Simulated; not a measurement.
**Calculated electric field gradients for Mg3C2O7**

The cell is a Materials Project structure (computed, not necessarily an observed phase).

Space group I-42m (No. 121); a = 8.9252, c = 8.1444 Å.

```
site  Wyckoff  site symmetry       x       y       z
 Mg1       8g            .2.  0.0000  0.2827  0.5000
 Mg3       4d           -4..  0.5000  0.0000  0.2500
   C       8i            ..m  0.2391  0.2391  0.2196
 O11      16j              1  0.2918  0.1142  0.2738
 O13       8i            ..m  0.3136  0.3136  0.1060
 O23       4c           222.  0.0000  0.5000  0.0000
```

One atom of each set is listed; the run and its k-mesh use a cell of 24 atoms with edges of 7.51, 7.51, 7.51 Å.

Method: Kohn–Sham DFT, r2SCAN, plane waves and PAW, scalar-relativistic, 500 eV cutoff, Γ-centred 4×4×4 k-points, Fermi–Dirac smearing 0.02 eV.

C_Q = eQV_zz/h, which is 24.18 MHz for Q = 1 b and V_zz = 10²¹ V/m²; η = (V_xx − V_yy)/V_zz.

²⁵Mg: I = 5/2, Q = 199.4 mb; ¹⁷O: I = 5/2, Q = -25.58 mb. Nuclear quadrupole moments: year-2017 set (Pyykkö).

```csv
site,atoms,first shell,"V_xx, V_yy, V_zz (10²¹ V/m²)",η,C_Q (MHz)
Mg1,4,5 O at 1.94–2.11 Å,"-0.20, -0.63, 0.83",0.51,4.00
Mg3,2,6 O at 2.04–2.13 Å,"1.37, 1.37, -2.74",0.00,-13.2
C,4,3 O at 1.29–1.32 Å,"-0.99, -1.57, 2.57",0.23,–
O11,8,"1 C at 1.29 Å, 2 Mg at 2.11–2.13 Å; also 1 Mg at 3.04 Å","-2.31, -10.94, 13.25",0.65,-8.19
O13,4,"1 C at 1.32 Å, 2 Mg at 2.06 Å","-4.29, -9.56, 13.85",0.38,-8.56
O23,2,4 Mg at 1.94–2.04 Å,"1.44, 1.66, -3.09",0.07,1.91
```

An axis of threefold or higher order runs through Mg3, so V_zz lies along it and η is zero. At O11 and O13 V_zz points along its shortest bond, to C (within 2°) in each case. At C V_zz stands upright on the plane through its three neighbours (within 1°).

C has no stable isotope with a ground-state quadrupole moment in the table, so no C_Q is given.

At this cell the principal stresses reach 5 GPa in size with r2SCAN, which can matter for small gradients. The largest force is 0.7 eV/Å, so the atoms aren't at the calculated equilibrium and relaxing them would move these values.

Hardware: 1 thread of Intel Xeon Platinum 8488C (Sapphire Rapids) (x86_64; 64 cores open to the job, memory cap 2.5 GiB, no GPU), a shared host with a load of 0.6 a core. Wall time 1.8 min, CPU time 1.8 min, peak memory 1.6 GiB.
